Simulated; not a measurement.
SiO2 in space group Fd-3m (No. 227; Si on 8a, O on 16c) under volume change, plane-wave PAW PBE, scaled uniformly.

```tsv
V (Å³/atom)	E − E(relaxed) (meV/atom)	P (GPa)	gap on the k-mesh (eV)
15.746	?	?	?
16.265	?	?	?
16.784	7.4	4.70	5.49
17.303	0.0	0.01	5.37
17.822	6.7	-4.03	5.22
18.342	25.5	-7.51	5.03
18.861	54.8	-10.49	4.80
```

Question: What belongs in the gaps?

Answer: 
- 16.265, E − E(relaxed) (meV/atom): 31.2
- 16.265, P (GPa): 10.15
- 16.265, gap on the k-mesh (eV): 5.57
- 15.746, E − E(relaxed) (meV/atom): 74.1
- 15.746, P (GPa): 16.49
- 15.746, gap on the k-mesh (eV): 5.63

Question: What does a third-order Birch–Murnaghan fit give for V₀, B₀ and B′?

Answer: V₀ = 17.30 Å³/atom, B₀ = 145 GPa, B′ = 4.0.

Question: Reading from the table, how does the gap respond to pressure near equilibrium?

Answer: It widens under compression: from 5.22 eV at -4.03 GPa through 5.37 eV at 0.01 GPa to 5.49 eV at 4.70 GPa (for the gap sampled on this mesh).

This is a known high-temperature phase of the composition, β-cristobalite in its ideal average structure, computed here without thermal motion. Symmetry was held at every volume, which keeps the Si–O–Si links straight: compression must shorten the Si–O bonds and can't tilt the tetrahedra. B₀ is therefore that of the constrained structure, and real cristobalite, which can tilt, is much softer. Whether a distortion lowers the energy is not shown.

Potentials: the later of the program's two PAW sets.
